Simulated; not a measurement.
RbLiBr₂, ordered on the rocksalt lattice (R-3m) with 4 atoms a cell at its r2SCAN geometry, run in a plane-wave code at 2 levels of theory. Note: simulated data, non-magnetic, for a generated structure that need not be the stable one.

The PBE+SOC input:
```yaml
crystal:
  lattice:
    - [2.1464941539, 1.2392789775, 7.4959120406]
    - [-2.1464941539, 1.2392789775, 7.4959120406]
    - [0.0, -2.4785579551, 7.4959120406]
  atoms:
    - { symbol: Li, position: [1.0, 0.0, 0.0] }
    - { symbol: Rb, position: [0.5, 0.5, 0.5] }
    - { symbol: Br, position: [0.2677525694, 0.2677525694, 0.2677525694] }
    - { symbol: Br, position: [0.7322474306, 0.7322474306, 0.7322474306] }
kpoints:
  mp_grid: { grid: [8, 8, 8] }
  band_path:
    path:
      - [0.0, 0.0, 0.0]
      - [0.5, 0.5, 0.5]
      - [0.8151112536, 0.1848887464, 0.5]
      - [0.5, -0.1848887464, 0.1848887464]
      - [0.5, 0.0, 0.0]
      - [0.3424443732, -0.3424443732, 0.0]
      - [0.6575556268, 0.0, 0.3424443732]
      - [0.5, 0.0, 0.5]
    npoints: 1
hamiltonian:
  xc: pbe
scf:
  occupations: { method: fixed }
  n_extra_bands: 10
magnetization:
  noncollinear: true
  spin_orbit: true
output:
  forces: true
  stress: true
  eigenvalues: true
```

Main results, then, where recorded, the levels near the gap in eV from the Fermi energy (columns number the bands from 0), one row a point of the path (Γ, T, H₂, H₀, L, S₀, S₂, F):
```
Crystal: 4 atoms, lattice volume = 119.639 Å³
Symmetry: 12 space group operations + 12 with time reversal
Magnetic group: BNS 166.98 (UNI 1328)
```
```
Basis set: ecut = 420 eV, 2317 PW (Γ), FFT grids on a1−a3, a2−a3, a3
Bands: 36, of which v1, the nominal top of the filled ones, is band 26 counted from 1 (25 counted from 0)
k-points: 65 of 512
Free energy (F): -9045.948842 eV
Fermi energy:    1.970759 eV
--- Forces (eV/Å), atoms counted from 1 ---
  atom   1  Li      0.00000      0.00000      0.00000
  atom   2  Rb      0.00000      0.00000      0.00000
  atom   3  Br      0.00000      0.00000      0.03411
  atom   4  Br      0.00000      0.00000    -0.03411
--- Stress (GPa, compression-positive) ---
        0.537957       0.000000       0.000000
        0.000000       0.537957       0.000000
        0.000000       0.000000       0.471138
  P = ⅓ Tr σ = 0.5157 GPa (5.157 kbar)
```
```tsv
band_16	band_17	band_18	band_19	band_20	band_21	band_22	band_23	band_24	band_25	band_26	band_27	band_28	band_29	band_30	band_31
-0.634	-0.634	-0.529	-0.529	-0.337	-0.337	-0.026	-0.026	0.000	0.000	4.013	4.013	5.804	5.804	6.368	6.368
-0.917	-0.917	-0.522	-0.522	-0.373	-0.373	-0.229	-0.229	-0.140	-0.140	5.122	5.122	5.654	5.654	5.686	5.686
-1.716	-1.716	-1.478	-1.478	-1.073	-1.073	-0.491	-0.491	-0.361	-0.361	6.479	6.479	6.695	6.695	7.657	7.657
-1.716	-1.716	-1.478	-1.478	-1.073	-1.073	-0.491	-0.491	-0.361	-0.361	6.479	6.479	6.695	6.695	7.657	7.657
-1.821	-1.821	-1.104	-1.104	-0.858	-0.858	-0.500	-0.500	-0.189	-0.189	5.592	5.592	6.682	6.682	6.947	6.947
-1.709	-1.709	-1.470	-1.470	-1.073	-1.073	-0.519	-0.519	-0.362	-0.362	6.506	6.506	6.765	6.765	7.606	7.606
-1.709	-1.709	-1.470	-1.470	-1.073	-1.073	-0.519	-0.519	-0.362	-0.362	6.506	6.506	6.765	6.765	7.606	7.606
-1.755	-1.755	-0.927	-0.927	-0.690	-0.690	-0.583	-0.583	-0.346	-0.346	5.326	5.326	6.220	6.220	6.456	6.456
```

The PBE+SOC gap is direct at Γ: 4.01 eV.

r2SCAN. Against the first input these blocks differ (the band path and keys that only write files left aside):
```yaml
hamiltonian:
  xc: r2scan
scf:
  occupations: { method: fixed }
  n_extra_bands: 5
```
(magnetization left out)

```
Basis set: ecut = 500 eV, 3051 PW (Γ), FFT grids on a1−a3, a2−a3, a3
Bands: 18, of which v1, the nominal top of the filled ones, is band 13 counted from 1 (12 counted from 0)
k-points: 65 of 512
Free energy (F): -9076.006823 eV
Fermi energy:    1.439361 eV
--- Forces (eV/Å), atoms counted from 1 ---
  atom   1  Li      0.00000      0.00000      0.00000
  atom   2  Rb      0.00000      0.00000      0.00000
  atom   3  Br      0.00000      0.00000      0.00053
  atom   4  Br      0.00000      0.00000    -0.00053
--- Stress (GPa, compression-positive) ---
       -0.001005       0.000000       0.000000
        0.000000      -0.001005       0.000000
        0.000000       0.000000       0.002394
  P = ⅓ Tr σ = 0.0001 GPa (0.001 kbar)
```
```tsv
band_8	band_9	band_10	band_11	band_12	band_13	band_14	band_15
-0.350	-0.350	-0.041	-0.041	0.000	4.812	6.617	7.119
-0.622	-0.251	-0.251	-0.145	-0.145	5.854	6.423	6.543
-1.499	-1.392	-0.947	-0.323	-0.276	7.114	7.367	8.627
-1.499	-1.392	-0.947	-0.323	-0.276	7.114	7.367	8.627
-1.650	-0.848	-0.836	-0.256	-0.156	6.237	7.591	7.757
-1.502	-1.374	-0.949	-0.365	-0.262	7.147	7.422	8.571
-1.502	-1.374	-0.949	-0.365	-0.262	7.147	7.422	8.571
-1.570	-0.729	-0.512	-0.460	-0.284	5.944	6.984	7.376
```

r2SCAN gives a direct gap of 4.81 eV at Γ. The mean stress is close to zero (0.00 GPa).

Totals of different functionals, or with and without spin-orbit coupling, can't be compared.

Only the levels marked +SOC include spin-orbit coupling.

Timing: 5 timed runs behind this (inputs of 4 atoms) needed 6.8 to 34 s of wall time each (median 14 s), on 2 threads of Arm Neoverse V1. Among them: PBE band structure, 6.8 s; PBE relaxation, 12 s; r2SCAN single point, 14 s; r2SCAN relaxation, 31 s. Launch command: `dft run input.yaml --threads 2 --pin off --max-ram 2211MiB --backend cpu --events-out ev --progress --plain --runs-dir out`. Each time covers all that its run computed. The hosts were shared, so the times are rough. The program was a development build.
